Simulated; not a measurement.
Relaxed-ion elastic tensor of TiC (CsCl type, Pm-3m) in GPa (Voigt order), PBEsol (plane waves, PAW); density 5.15 g/cm³, 9.65 Å³ per atom.

|  | 1 | 2 | 3 | 4 | 5 | 6 |
|---|---|---|---|---|---|---|
| 1 | 11.3 | 348 | 348 | 0.0 | 0.0 | 0.0 |
| 2 | 348 | 11.3 | 348 | 0.0 | 0.0 | 0.0 |
| 3 | 348 | 348 | 11.3 | 0.0 | 0.0 | 0.0 |
| 4 | 0.0 | 0.0 | 0.0 | -311 | 0.0 | 0.0 |
| 5 | 0.0 | 0.0 | 0.0 | 0.0 | -311 | 0.0 |
| 6 | 0.0 | 0.0 | 0.0 | 0.0 | 0.0 | -311 |

Q: Is the crystal mechanically stable?

A: No: the smallest eigenvalue of C is -337 GPa.

A made-up cell: these elements were put on the sites of a structure type; neither database checked (COD, Materials Project) lists it. It is not the phase usual at ambient conditions (space group No. 225). The PBEsol relaxation kept the symmetry of its start. At this level the phase is mechanically unstable. No spin polarisation was allowed. As this level gives no gap, shear constants depend on the k-mesh and smearing (Fermi–Dirac, 0.1 eV here).

Potentials: the earlier of the program's two PAW sets. The files were generated under PBE; for other functionals the program regenerates the frozen cores, and for LDA and PBEsol the local potential too.
